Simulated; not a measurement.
An input:

Input:
```yaml
crystal:
  lattice:
    - [1.767271686, 1.0203347836, 5.7843080445]
    - [-1.767271686, 1.0203347836, 5.7843080445]
    - [0.0, -2.0406695673, 5.7843080445]
  atoms:
    - { symbol: Co, position: [0.0, 0.0, 0.0] }
    - { symbol: Cl, position: [0.7428049669, 0.7428049669, 0.7428049669] }
    - { symbol: Cl, position: [0.2571950331, 0.2571950331, 0.2571950331] }
kpoints:
  mp_grid: { grid: [9, 9, 9] }
  band_path:
    path:
      - [[0.0, 0.0, 0.0], [0.5, 0.5, 0.5], [0.8125893909, 0.1874106091, 0.5]]  # Γ-T-H_2
      - [[0.5, -0.1874106091, 0.1874106091], [0.5, 0.0, 0.0], [0.0, 0.0, 0.0], [0.3437053046, -0.3437053046, 0.0]]  # H_0-L-Γ-S_0
      - [[0.6562946954, 0.0, 0.3437053046], [0.5, 0.0, 0.5], [0.0, 0.0, 0.0]]  # S_2-F-Γ
      - [VBM, CBM]
    npoints: 16
hamiltonian:
  xc: r2scan
  dispersion: d4
  pseudopotentials: { kind: paw }
magnetization: { spin_polarized: true }
scf:
  n_extra_bands: 10
  convergence: { dr2_threshold: 0.0000000001 }
  occupations: { method: gaussian, width: 0.02 }
checkpoint: { write: static.run }
output:
  forces: true
  stress: true
  eigenvalues: true
  cutoff_correction: 700 eV
  dos:
    e_range: [-15.0, 12.0]
    de: 0.05
    nscf_kmesh: { grid: [14, 14, 14] }
    projected: { site_lists: { cell: [Cl, Co] } }
```

Question: With a cutoff of 500 eV, how many plane waves at Γ?

Answer: 1617.

The run used 205 k-points and took very roughly 2.3 core-minutes on shared server cores.

Space group R-3m. The workflow started from a Materials Project entry (that database holds measured and hypothetical structures alike); the Crystallography Open Database files this formula in space group No. 166, but the cells were not matched. Whether it is the stable phase at ambient conditions was not checked. The cell was relaxed with r²SCAN+D4 under the symmetry of its start; whether a distortion lowers the energy is not shown. The run started spin-polarised, from site moments left out of the input above. Spin order of the final state: ferromagnetic, the only order run, not a proven ground state. The cell computed holds one magnetic atom, so no antiferromagnetic order was within reach. Other orbital occupations within this spin state were not tried. No Hubbard U is applied.

Potentials: the later of the program's two PAW sets.

The program is a plane-wave DFT code.
